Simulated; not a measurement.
## MnGe2 and its competing phases

Method: DFT PBE, scalar-relativistic, plane waves, PAW. Settings: cutoff 420 eV, Γ-centred meshes spaced at most about 0.3 Å⁻¹, and about 0.25 Å⁻¹ or finer for metals (2π included), Gaussian smearing. Spin is collinear.

The zero of energy is the elements' standard structures at the same level; no fitted shifts are applied.

All energies are static (0 K, no zero-point motion). Another magnetic order may lie lower.

The competitors are the elements and 3 reference phases of this chemical system (from databases or known types: Mn3Ge, MnGe, MnGe2), relaxed at the same level; other known phases may be missing.

The candidate was reached from: random cell.

```cif
data_structure
_symmetry_space_group_name_H-M 'P 1'
_symmetry_Int_Tables_number 1
_cell_length_a 4.6901
_cell_length_b 4.6901
_cell_length_c 2.7412
_cell_angle_alpha 90.000
_cell_angle_beta 90.000
_cell_angle_gamma 90.000
_cell_volume 60.30
loop_
_atom_site_label
_atom_site_type_symbol
_atom_site_fract_x
_atom_site_fract_y
_atom_site_fract_z
_atom_site_occupancy
Mn1 Mn 0.00000 0.00000 0.50000 1
Ge1 Ge 0.00000 0.50000 0.50000 1
Ge2 Ge 0.50000 0.00000 0.50000 1
```

The lowest competing mixture at this composition:

| phase | space group | source | share of atoms | ΔE_f (eV/atom) |
| --- | --- | --- | --- | --- |
| Ge | - | element | 0.3333 | -0.0032 |
| MnGe | P2_13 (No. 198) | Materials Project | 0.6667 | -0.099 |

The lowest database cell of Ge (-0.0032) lies slightly below the reference, hence the non-zero entry.

Question: What are the hull's energy here, the candidate's formation energy and its margin?

Answer: The hull lies at -0.067 eV/atom, the weighted sum of the last column. The candidate has 0.426 eV/atom, which is 0.49 eV/atom above it. The candidate matches no cell in the subsets of the Crystallography Open Database and the Materials Project at hand. The margin is far too high for a likely synthesis. It carries parallel moments up to 2.0 μB.
